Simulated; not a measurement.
## Is this NiGe₂ stable against decomposition?

All numbers below come from DFT PBE, scalar-relativistic, plane waves, PAW. Settings: cutoff 420 eV, Γ-centred meshes spaced at most about 0.3 Å⁻¹, and about 0.25 Å⁻¹ or finer for metals (2π included), Gaussian smearing. No spin polarisation.

The zero of energy is the elements' standard structures at the same level; no fitted shifts are applied.

All energies are static (0 K, no zero-point motion).

The competitors are the elements and 8 reference phases of this chemical system (from databases or known types: Ni19Ge12, Ni2Ge, Ni3Ge, Ni5Ge3, Ni7Ge4, NiGe, NiGe2, NiGe3), relaxed at the same level; other known phases may be missing.

The candidate was reached from: random cell.

```
CELL_PARAMETERS angstrom
3.20804 0.00000 0.00000
-1.60402 2.77825 0.00000
0.00000 0.00000 5.60548
ATOMIC_POSITIONS crystal
Ni 0.00000 0.00000 0.00000
Ge 0.66667 0.33333 0.27522
Ge 0.66667 0.33333 0.72478
```

Problem. Is it stable, and against what?

Solution. Not stable. Its formation energy is 0.007 eV/atom. The lowest competing mixture at this composition is this:

| phase | space group | source | share of atoms | ΔE_f (eV/atom) |
| --- | --- | --- | --- | --- |
| Ge | - | element | 0.3333 | -0.0032 |
| NiGe | Pnma (No. 62) | Materials Project | 0.6667 | -0.306 |

The lowest database cell of Ge (-0.0032) lies slightly below the reference, hence the non-zero entry.

The mixture lies at -0.205 eV/atom, and the candidate lies 0.21 eV/atom above it. The candidate matches no cell in the subsets of the Crystallography Open Database and the Materials Project at hand. A phase this far over the hull is unlikely to be made. It holds Ge–Ge pairs (shortest 2.52 Å).
